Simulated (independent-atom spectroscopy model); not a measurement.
Calculated thin-foil intensities (RBEB ionisation, xraylib yields and rates) for an ideal detector. Only a fixed set of main lines is modelled (Kα, Kβ; from Sc Lℓ, Lη, Lα, Lβ1-4,6,15, Lγ1-3; from Gd Mα and Mβ, which are rough), and Siegbahn partners within 80 eV are merged at their weighted mean. Lines under 0.5 % are left out. Conditions: 100 keV beam, spectrum up to 20 keV.

Q: Which composition gives this spectrum?

```
energy (keV)  relative intensity
       0.446                 3.6
       0.454                 1.2
       0.511                14.3
       0.518                 5.0
       0.590                 1.3
       2.622               100.0
       2.816                 8.1
       3.313                34.0
       3.590                 3.9
       4.950                34.5
       5.427                 4.5
```

In this model the signal per atom, relative to the largest, is 1.00 for the peak at 4.950, 0.968 for the peak at 2.622, 0.988 for the peak at 3.313.

A. K₂VCl₆
B. K₂VCl
C. KVCl₃
D. K₂V₂Cl₃

A: C. Assignments: 0.446 V Lℓ, 0.454 V Lη, 0.511 V Lα1,2, 0.518 V Lβ1, 0.590 V Lβ3,4, 2.622 Cl Kα1,2, 2.816 Cl Kβ1,3, 3.313 K Kα1,2, 3.590 K Kβ1,3, 4.950 V Kα1,2, 5.427 V Kβ1,3. Intensity over signal per atom gives V 34.5/1.00 ≈ 34, Cl 100.0/0.968 ≈ 100, K 34.0/0.988 ≈ 34, in the ratio 1 : 3 : 1.
